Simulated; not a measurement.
ScOF in space group P4/nmm (No. 129; Sc on 2c, O on 2b, F on 2a) at seven volumes, DFT-PBEsol with PAW potentials, shape and atoms relaxed at each. One row is withheld.

```tsv
V (Å³/atom)	P (GPa)	gap on the k-mesh (eV)
9.890	18.32	4.56
10.216	11.20	4.51
10.542	5.14	4.47
10.868	-0.02	4.42
11.194	?	?
11.520	-8.16	4.33
11.846	-11.36	4.28
```

**Question.** Fit the shown pressures and predict the withheld one.

**Answer.** Third-order Birch–Murnaghan: P = (3/2)B₀(x^(7/2) − x^(5/2))[1 + (3/4)(B′ − 4)(x − 1)] with x = (V₀/V)^(2/3). Least squares on the six rows gives V₀ = 10.867 Å³/atom, B₀ = 158.6 GPa, B′ = 4.32. At V = 11.194, x = 0.9804 and P = -4.41 GPa. The run itself gave -4.41 GPa.

**Question.** Do the same for the gap.

**Answer.** A parabola in y = ln(V/V₀) gives E_g = 4.42 + (-1.5)y + (-1)y² eV; at y = 0.0296 that is 4.37 eV. The run gave 4.38 eV.

The first step of the workflow began from a Materials Project structure, measured or hypothetical; the Crystallography Open Database copy checked does not list it. Whether it is the stable phase at ambient conditions was not checked. The cell was relaxed with PBEsol under the symmetry of its start. At this level the phase is dynamically unstable (imaginary phonons). No spin polarisation was allowed.

Potentials: the later of the program's two PAW sets.
